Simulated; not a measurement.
Unnamed-code input:

Unnamed-code input:
```yaml
crystal:
  lattice:
    - [0.0, 2.5656560767, 2.5656560767]
    - [2.5656560767, 0.0, 2.5656560767]
    - [2.5656560767, 2.5656560767, 0.0]
  atoms:
    - { symbol: Ru, position: [0.0, 0.0, 0.0] }
    - { symbol: W, position: [0.5, 0.5, 0.5] }
kpoints:
  mp_grid: { grid: [14, 14, 14] }
basis: { xc_grid: 2 }
hamiltonian:
  xc: pbe
  pseudopotentials: { paw: { folder: ./paw }, kind: paw }
scf:
  occupations: { method: gaussian, width: 0.1 }
relax:
  f_tol: 0.01
  max_steps: 60
  cell: { stress_tol: 0.015 }
output: { eigenvalues: true }
```

Output (shortened):

```
Relaxation: its limit of steps is 60 (relax.max_steps)
Pseudopotentials: kind: paw
Pseudopotential: Ru, paw, valence charge 16
Pseudopotential: W, paw, valence charge 14
Functional definition: PBE
Crystal: 2 atoms, lattice volume = 33.777 Å³
Basis set: ecut = 420 eV, 645 PW (Γ), exchange–correlation on 50×50×50 points (8 copies of the dense FFT grid, shifted against one another)
Bands: 19, of which v1, the nominal top of the filled ones, is band 15 counted from 1 (14 counted from 0)
Symmetry: 48 space group operations
Space group: Fm-3m (ITA 225), of the structure as read, at distance tolerance 3.2e-5 Å
k-points: 104 of 2744
Initial density: superposition of atomic densities (chi_scale 0.1, normalization cell, long waves kept (reshape's long-wave potential 0.00 eV rms))
Initial wavefunctions: pseudopotential atomic-orbital guess
Eigensolver: davidson
Functional: x = pbe(κ = 0.804, μ = 0.2195149727645171), c = pbe(β = 0.06672455060314922)
all-band conjugate gradients solve this SCF's bands
SCF 1 converged in 7 iterations: F = -16262.719000 eV  dr2 = 1.09e-8
relax step   1: F+E_penalty+E_count = -16262.71899991 eV  Δ(F+E_penalty+E_count) = +0.000e0 eV  max|allowed force component| = 0.0 eV/Å  Δτ_max = 0.0000 Å  P = -0.091 GPa  Ω = 33.777 Å³  (7 SCF iters, dr2 threshold 1.00e-7 eV, accepted)
density extrapolation: transplant  |δρ|_rms = 5.227e-2 e/Å³  SAD shift = 1.055e-3 e/Å³
Crystal: 2 atoms, lattice volume = 33.748 Å³
Initial density: handed on by an earlier stage of this run
Initial wavefunctions: those handed on with the density
SCF 2 converged in 6 iterations: F = -16262.719024 eV  dr2 = 1.31e-13
relax step   2: F+E_penalty+E_count = -16262.71902409 eV  Δ(F+E_penalty+E_count) = -2.418e-5 eV  max|allowed force component| = 0.0 eV/Å  Δτ_max = 0.0000 Å  P = +0.109 GPa  Ω = 33.748 Å³  energy of the carried Pulay correction = +2.578e-5 eV  (6 SCF iters, …
density extrapolation: transplant  |δρ|_rms = 5.228e-2 e/Å³  SAD shift = 5.737e-4 e/Å³
Crystal: 2 atoms, lattice volume = 33.764 Å³
SCF 3 converged in 10 iterations: F = -16262.719015 eV  dr2 = 5.75e-19
relax step   3: F+E_penalty+E_count = -16262.71901543 eV  Δ(F+E_penalty+E_count) = -1.552e-5 eV  max|allowed force component| = 0.0 eV/Å  Δτ_max = 0.0000 Å  P = +0.000 GPa  Ω = 33.764 Å³  energy of the carried Pulay correction = +1.176e-5 eV  (10 SCF iters, accepted)
Crystal: 2 atoms, lattice volume = 33.764 Å³
Initial wavefunctions: pseudopotential atomic-orbital guess (no wavefunctions were taken with the density)
SCF 4 converged in 8 iterations: F = -16262.719007 eV  dr2 = 1.83e-17
relax step   4: F+E_penalty+E_count = -16262.71900681 eV  Δ(F+E_penalty+E_count) = +8.622e-6 eV  max|allowed force component| = 0.0 eV/Å  Δτ_max = 0.0000 Å  P =  0.000 GPa  Ω = 33.764 Å³  stress off target by 2.01e-6 GPa  SCF on the basis re-selected at this …
SCF converged after 8 iterations
Stability not checked: this state was not tested for a lower state beside it, because too few of the mixer's solves of this state at the end of the SCF gave a …
Free energy (F): -16262.719007 eV
Harris-Foulkes:  -16262.719007 eV  (|F-HF|=3.64e-12)
Internal energy: -16262.710454 eV  (E = F + TS)
E sigma→0 (E₀):  -16262.714730 eV
Entropy (-TS):   -0.008553 eV (-4.276 meV/atom)
Fermi energy:    19.660416 eV
--- Per-component energies (eV) ---
  E_band       = -239.230258
  E_kinetic    = 880.144476
  E_local      = -2233.251058  (includes V_loc(G=0)·N_el)
  E_nonlocal   = 391.757333
  E_hartree    = 808.130997
  E_xc         = -435.600658
  E_vxc        = -443.544294  (∫ρ·V_xc dr)
  E_paw        = -12080.665604  (= ΣΔE_a)
  E_vpaw       = -450.599554  (= ΣTr[D̂ρ^β])
  E_aug_tail   = 0.000845  (compensation charges beyond the density's cutoff)
  E_ewald      = -3593.226784
  E_smearing   = -0.008553  (= −TS)
  E_closure    =  0.000000  (closes the sum)
  Σ components = -16262.719007   (vs F -16262.719007, Δ=0.00e0)
--- Forces (eV/Å), atoms counted from 1 ---
  atom   1  Ru     0.00000000     0.00000000     0.00000000
  atom   2  W      0.00000000     0.00000000     0.00000000
  max |Σ_I F_I| component: 0.0 eV/Å
--- Stress (GPa, compression-positive) ---
       -0.000002       0.000000       0.000000
        0.000000      -0.000002       0.000000
        0.000000       0.000000      -0.000002
  P = ⅓ Tr σ =  0.0000 GPa ( 0.000 kbar)
  The stress holds the Pulay correction. Without it, at fixed plane waves, as pw.x and ABINIT print it: P = -0.1427 GPa
  The stress includes an estimate of the error left by incomplete SCF convergence (largest component  0.0000 GPa; it does not cover the PAW one-centre terms).
--- Band table (eV; the first three rows and the last of 104) ---
  k-point 0: bands = ["-55.0060", "-52.9877", "-23.0888", "-23.0888", "-23.0888", "-19.0961", "-19.0961", "-19.0961", "11.4627", "14.5249", "14.5249", "15.0622", "15.0622", "15.0622", "22.5403", "22.5403", "22.5403", "25.0647", "25.0647"]
  k-point 1: bands = ["-55.0053", "-52.9883", "-23.0888", "-23.0875", "-23.0875", "-19.1032", "-19.1001", "-19.1001", "11.5871", "14.6013", "14.6013", "15.0640", "15.1379", "15.1379", "22.4027", "22.4514", "22.4514", "24.7295", "24.7295"]
  k-point 2: bands = ["-55.0030", "-52.9901", "-23.0888", "-23.0838", "-23.0838", "-19.1230", "-19.1114", "-19.1114", "11.9527", "14.8282", "14.8282", "15.0776", "15.3620", "15.3620", "22.0230", "22.1811", "22.1811", "23.9065", "23.9065"]
  k-point 103: bands = ["-54.9887", "-52.9996", "-23.1688", "-23.1557", "-23.0718", "-19.1882", "-19.0979", "-19.0972", "14.7973", "15.2330", "15.6778", "15.8663", "17.4778", "18.7102", "19.2465", "20.6929", "20.7698", "21.3511", "22.7204"]
  band table: 19 of 19 bands, residual norms ≤ 1.0e-3 eV
--- Relaxed structure (3 steps of the walk, 2 accepted, 1 SCFs on fresh bases) ---
  F+E_penalty+E_count = -16262.71900681 eV   max|allowed force component| = 0.0 eV/Å   (the final SCF, on the basis selected at the relaxed cell)
to start a new deck from the relaxed geometry:
  cell:  # Å, volume = 33.7641 Å³
    - [0.0, 2.565321471019641, 2.565321471019641]
    - [2.565321471019641, 0.0, 2.565321471019641]
    - [2.565321471019641, 2.565321471019641, 0.0]
  atoms:
    - { symbol: Ru, position: [9.489621343604085e-48, -1.0600818222246249e-47, -1.0022995845352324e-47] }
    - { symbol: W, position: [0.5, 0.5, 0.5] }
```

Cost: about 10 core-seconds (a rough figure) on shared cores.

The start of the workflow was typed in or built on a structure type; neither database checked (COD, Materials Project) lists it. Whether it is the stable phase at ambient conditions was not checked. The PBE relaxation kept the symmetry of its start; its stability against distortions is not shown here. No spin polarisation was allowed. Its formation energy is positive at this level, so the cell may be metastable or incomplete. Spin–orbit coupling is left out wherever it is not named.

Potentials: the earlier of the program's two PAW sets.

The unnamed code is a plane-wave DFT program.
